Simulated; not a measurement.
Q: Each is relaxed and computed with r²SCAN (plane waves, PAW). Which is the only metal?
A. Ba2Zn3As2O2, I4/mmm (Pearson symbol tI18)
B. SrAs2Rh2, I4/mmm (Sr on 2a, As on 4e, Rh on 4d)
C. BAs, P6_422 (B on 3c, As on 3d)
D. GaAs, zinc blende

A: B, SrAs2Rh2, I4/mmm (Sr on 2a, As on 4e, Rh on 4d). SrAs2Rh2: metal; Ba2Zn3As2O2: gap 0.65 eV (indirect); GaAs: gap 0.96 eV (direct); BAs: gap 0.67 eV (indirect). Typed or built starts, not in the databases checked: BAs, P6_422 (B on 3c, As on 3d). Not the usual ambient phase: BAs, P6_422 (B on 3c, As on 3d). Standing as an ambient phase not checked: SrAs2Rh2, I4/mmm (Sr on 2a, As on 4e, Rh on 4d); Ba2Zn3As2O2, I4/mmm (Pearson symbol tI18). All cells were relaxed under the symmetry of their starts (and spin orders); stability against distortions was not tested throughout. Rows with no word on spin ran without spin polarisation. Scalar-relativistic: spin–orbit coupling is off unless named, which matters more the heavier the elements.

Potentials: the later of the program's two PAW sets.
